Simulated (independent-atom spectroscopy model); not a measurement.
## Simulated characterisation of Ta₄GaSe₈

Density 8.518 g/cm³ (from a cell in the Crystallography Open Database); formula mass 1430 g/mol; mass fractions Ta 50.8 %, Ga 4.9 %, Se 44.3 %.

**Electron-excited X-ray lines.** Line intensities are computed for a thin foil, without absorption or detector efficiency. Only a fixed set of main lines is modelled (Kα, Kβ; from Sc Lℓ, Lη, Lα, Lβ1-4,6,15, Lγ1-3; from Gd Mα and Mβ, which are rough), and Siegbahn partners within 80 eV are merged at their weighted mean. Lines under 0.5 % are left out.

Conditions: 60 keV beam, spectrum up to 20 keV.

| energy (keV) | assignment | relative intensity |
| --- | --- | --- |
| 0.957 | Ga Lℓ | 0.63 |
| 1.098 | Ga Lα1,2 | 12.1 |
| 1.125 | Ga Lβ1 | 5.5 |
| 1.193 | Ga Lβ3,4 | 0.67 |
| 1.204 | Se Lℓ | 4.5 |
| 1.245 | Se Lη | 1.7 |
| 1.379 | Se Lα1,2 | 100.0 |
| 1.419 | Se Lβ1 | 42.7 |
| 1.490 | Se Lβ3,4 | 5.8 |
| 1.709 | Ta Mα1,2 | 83.9 |
| 1.766 | Ta Mβ | 26.2 |
| 7.173 | Ta Lℓ | 1.6 |
| 8.140 | Ta Lα1,2 | 34.6 |
| 9.213 | Ta Lβ4 | 2.6 |
| 9.243 | Ga Kα1,2 | 7.9 |
| 9.343 | Ta Lβ1 | 14.0 |
| 9.488 | Ta Lβ3 | 3.3 |
| 9.651 | Ta Lβ2,15 | 6.1 |
| 10.263 | Ga Kβ1,3 | 1.1 |
| 10.895 | Ta Lγ1 | 2.6 |
| 11.208 | Se Kα1,2 | 51.2 |
| 11.251 | Ta Lγ2,3 | 1.5 |
| 12.494 | Se Kβ1,3 | 7.7 |

**Electron mean free paths.** Calculated: TPP-2M for λ, Dirac partial waves of free atoms for elastic scattering, and the effective attenuation length L = λ(1 − 0.738 ω), ω being the single-scattering albedo. The TPP-2M gap parameter is set to 0, which shortens the paths if the solid is an insulator. Both formulas are extrapolated above 2 keV.

TPP-2M valence count per formula unit: 71; free-electron plasmon energy 18.8 eV.

```
energy (eV)  inelastic λ (nm)  elastic (nm)  transport (nm)  albedo  attenuation length (nm)
        100             0.508         0.304            1.35   0.273                    0.406
        637              1.38         0.770            2.97   0.317                     1.06
        700              1.48         0.808            3.20   0.315                     1.13
       1400              2.48          1.16            6.64   0.272                     1.98
       2000              3.27          1.42            10.2   0.243                     2.68
       2910              4.41          1.75            16.6   0.210                     3.73
       8000              10.1          3.23            70.1   0.126                     9.20
      10000              12.2          3.71            97.3   0.112                     11.2
```

**Photoelectron survey.** Peak areas are calculated for a homogeneous solid (computed cross sections, dipole angular factors, TPP-2M paths, tabulated binding energies of the elements, no chemical shifts). The TPP-2M gap parameter is set to 0, which shortens the paths if the solid is an insulator. Listed are full shells bound by more than 14 eV, with kinetic energy above 150 eV and area above 1 % of the strongest (a doublet is listed only if both partners pass the cuts on binding and kinetic energy, and then whole if its stronger partner passes 1 %); Auger lines and the 2s levels of N, O and F are left out, and shallow levels are bands in real solids.

Conditions: photon energy 1486.7 eV, 54.7° between source and analyser.

```csv
binding energy (eV),assignment,relative intensity
18.7,Ga 3d,3.3
21.6,Ta 4f7/2,57.8
23.5,Ta 4f5/2,45.5
32.7,Ta 5p3/2,9.1
42.2,Ta 5p1/2,4.2
54.6,Se 3d5/2,32.1
55.5,Se 3d3/2,22.1
69.7,Ta 5s,4.3
100.0,Ga 3p3/2,6.1
103.5,Ga 3p1/2,3.2
159.5,Ga 3s,3.2
160.7,Se 3p3/2,67.3
166.5,Se 3p1/2,34.8
226.4,Ta 4d5/2,100.0
229.6,Se 3s,31.1
237.9,Ta 4d3/2,68.8
400.9,Ta 4p3/2,49.0
463.4,Ta 4p1/2,19.4
563.4,Ta 4s,15.6
1116.4,Ga 2p3/2,24.1
1143.2,Ga 2p1/2,11.9
1299.0,Ga 2s,4.7
```

**X-ray fluorescence.** Calculated with the Sherman equation for a thick sample under monochromatic light: primary fluorescence only, ideal detector. Only a fixed set of main lines is modelled (Kα, Kβ; from Sc Lℓ, Lη, Lα, Lβ1-4,6,15, Lγ1-3; from Gd Mα and Mβ, which are rough), and Siegbahn partners within 80 eV are merged at their weighted mean. Lines under 1 keV or 0.3 % are left out.

Conditions: 12 keV photons, incidence 60°, take-off 40° from the surface.

| energy (keV) | assignment | relative intensity | depth (μm) |
| --- | --- | --- | --- |
| 1.709 | Ta Mα1,2 | 1.3 | 0.26 |
| 1.766 | Ta Mβ | 0.40 | 0.24 |
| 7.173 | Ta Lℓ | 3.8 | 2.8 |
| 8.140 | Ta Lα1,2 | 100.0 | 3.4 |
| 8.428 | Ta Lη | 1.7 | 3.6 |
| 9.213 | Ta Lβ4 | 8.4 | 4.0 |
| 9.243 | Ga Kα1,2 | 32.3 | 4.0 |
| 9.316 | Ta Lβ6 | 1.3 | 4.1 |
| 9.343 | Ta Lβ1 | 71.3 | 4.1 |
| 9.488 | Ta Lβ3 | 11.0 | 4.2 |
| 9.651 | Ta Lβ2,15 | 21.6 | 4.2 |
| 10.263 | Ga Kβ1,3 | 3.6 | 3.2 |
| 10.895 | Ta Lγ1 | 10.8 | 3.4 |
| 11.251 | Ta Lγ2,3 | 3.6 | 3.1 |

The depth is the 1/e sampling depth of each line in this geometry.
